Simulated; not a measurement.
## Trial structures of NaPF6

NaPF6 was placed in 5 structures, borrowed from other compounds or built from prototypes, and relaxed with PBEsol and then r2SCAN+rVV10 in a plane-wave code, symmetry kept. Energies are static, from a final single point; gaps are the least over its mesh and special points. Computed values alone, no measurements; non-magnetic cells, some hypothetical.

| start | ends in | volume (Å³/atom) | energy, r2SCAN+rVV10 (meV/atom) | gap, r2SCAN+rVV10 (eV) | shaken (PBEsol) |
| --- | --- | --- | --- | --- | --- |
| TiAlNi6 type (No. 123) | P4/mmm | 10.48 | 1889 | metal | falls 1738 meV |
| LaAlH6 type (No. 166) | R-3m | 10.95 | 3 | 8.16 | falls 17 meV |
| TaNbAl6 type (No. 123) | P4/mmm | 9.80 | 1834 | metal | falls 1702 meV |
| ZrCrF6 type (No. 139) | Fm-3m | 14.27 | 0 | 8.37 | falls 4 meV |
| BaTiF6 type (No. 166) | R-3m | 10.95 | 3 | 8.17 | falls 17 meV |

Energies count from the lowest cell; the last column tells what a randomly displaced small cell does when relaxed without symmetry, which tests only the distortions that fit it.

The two lowest cells, from ZrCrF6 type (No. 139) and LaAlH6 type (No. 166), differ by 3 meV an atom, too little for a functional to decide. With PBEsol some shaken cells land within 15 meV an atom of the lowest symmetric one. Other structures, not tried here, could lie lower.

The start from BaTiF6 type (No. 166) relaxes into the same structure as LaAlH6 type (No. 166). The cells shaken are PBEsol's, whose volumes can differ from those tabled by ten per cent. The falls are PBEsol's, in meV an atom on the shaken cell's own mesh; a cell that falls isn't a minimum, and its place in the table may change once it distorts.

The cells in order of energy (the first three):
- ZrCrF6 type (No. 139): Fm-3m, 14.27 Å³ an atom. Na has 6 F at 2.24 Å; P has 6 F at 1.61 Å; F has 1 P at 1.61 Å and 1 Na at 2.24 Å.
- LaAlH6 type (No. 166): R-3m, 10.95 Å³ an atom. Na has 12 F at 2.57–2.69 Å; P has 6 F at 1.62 Å; F has 1 P at 1.62 Å and 2 Na at 2.57–2.69 Å.
- TaNbAl6 type (No. 123): P4/mmm, 9.80 Å³ an atom. 

The lowest symmetric cell:
```xyz
8
Lattice="-2.7224 2.7224 3.8500 2.7224 -2.7224 3.8500 2.7224 2.7224 -3.8500" Properties=species:S:1:pos:R:3 pbc="T T T"
Na    0.0000    0.0000    3.8500
P     0.0000    0.0000    0.0000
F     1.1403    1.1403    0.0000
F     1.5821   -1.5821    3.8500
F     1.5821    1.5821    3.8500
F     0.0000    0.0000    1.6126
F     0.0000    0.0000    6.0873
F    -1.5821    1.5821    3.8500
```

Wall times with 8 atoms in the input: r2SCAN+rVV10 single point (5 runs), 6.8 to 12 s each; r2SCAN+rVV10 relaxation (5 runs), 34 to 55 s each; PBEsol relaxation (10 runs), 14 s to 14 min each. They ran on 4 threads of Arm Neoverse V1. Launch command: `dft run input.yaml --threads 4 --pin off --max-ram 4608MiB --backend cpu --events-out ev --progress --plain --runs-dir out`. Each time covers all that its run computed. The hosts were shared, and the program was a development build.
